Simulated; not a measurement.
## YSi2Ir2: reading a single point

```yaml
crystal:
  lattice:
    - [0.00000, 4.04731, 0.00000]
    - [4.04731, 0.00000, 0.00000]
    - [2.02366, 2.02366, -4.94921]
  atoms:
    - { symbol: Y, position: [0.00000, 0.00000, 0.00000] }
    - { symbol: Ir, position: [0.75000, 0.25000, 0.50000] }
    - { symbol: Ir, position: [0.25000, 0.75000, 0.50000] }
    - { symbol: Si, position: [0.37500, 0.37500, 0.25000] }
    - { symbol: Si, position: [0.62500, 0.62500, 0.75000] }
```

Method: PBE, no spin polarisation; PAW, plane waves to 420 eV, 9×9×9 Γ-centred mesh, fermi-dirac occupations (width 0.1 eV), atoms fixed.

**Formation energy.** -1.07 eV an atom against the elements' usual phases (free molecules for gases, crystals otherwise, with no correction for O₂ or N₂), so it is bound against them; other compounds may still compete. Relaxing would lower it.
**At the Fermi level.** It is a metal, with about 1.6 states/eV a cell as the mean within 0.25 eV of the Fermi level, mostly Ir d (33 %), Y d (32 %) and Si p (21 %).
**Charges.** Bader charges in e: Y +1.69, Si +0.77, Ir -1.62. In the mean Y gives up most and Ir takes most.
**Stress.** The pressure is 6.3 GPa (compression positive), so with the atoms held at these fractions the cell would first expand; the forces are large, so a full relaxation may end otherwise.

Origin: a database entry at a rescaled volume.

Time and hardware: the run behind this (5 atoms in its input) needed 58 s of wall time on one thread (processor not recorded). The program was a development build.
